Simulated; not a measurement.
The relaxed structure here is a generated cell of Be: the first start was made by placing the elements on the sites of a structure type, and the end was not matched to a known phase here, so it may be hypothetical. Known forms of Be include space group No. 194.

One stationary structure of Be. Method: r2SCAN (plane waves to 500 eV, PAW, scalar-relativistic).

```cif
data_Be3
_chemical_formula_sum 'Be3'
_space_group_name_H-M_alt 'P 1'
_space_group_IT_number 1
_cell_length_a 3.56864
_cell_length_b 3.56864
_cell_length_c 2.19710
_cell_angle_alpha 90.000
_cell_angle_beta 90.000
_cell_angle_gamma 120.000
loop_
_space_group_symop_operation_xyz
  'x, y, z'
loop_
_atom_site_label
_atom_site_type_symbol
_atom_site_fract_x
_atom_site_fract_y
_atom_site_fract_z
_atom_site_occupancy
Be1 Be 0.00000 0.00000 0.00000 1
Be2 Be 0.33333 0.66667 0.50000 1
Be3 Be 0.66667 0.33333 0.50000 1
```

Q: Determine the symmetry and give the standard cell with its independent sites.

A: Space group P6/mmm (No. 191); a = b = 3.569 Å, c = 2.197 Å, α = β = 90.00°, γ = 120.00°

| atom | site | symmetry | x | y | z |
|---|---|---|---|---|---|
| Be | 1a | 6/mmm | 0.0000 | 0.0000 | 0.0000 |
| Be | 2d | -6m2 | 0.3333 | 0.6667 | 0.5000 |

Q: Give the shortest distances between elements (the closest pairs, up to four, under 3.6 Å).

A: Be–Be 2.06 Å.

The volume per atom comes out as 8.08 Å³, the band gap is zero (metallic) and the density of states at the Fermi level comes out as about 0.18 states/eV/atom (0.05 eV Fermi–Dirac broadening, 15×15×21 k-mesh).

No spin polarisation in the result.

The run could not lower the symmetry of its start; a shaken copy of this end point relaxes with r2SCAN to Im-3m (No. 229), 0.09 eV/atom lower.
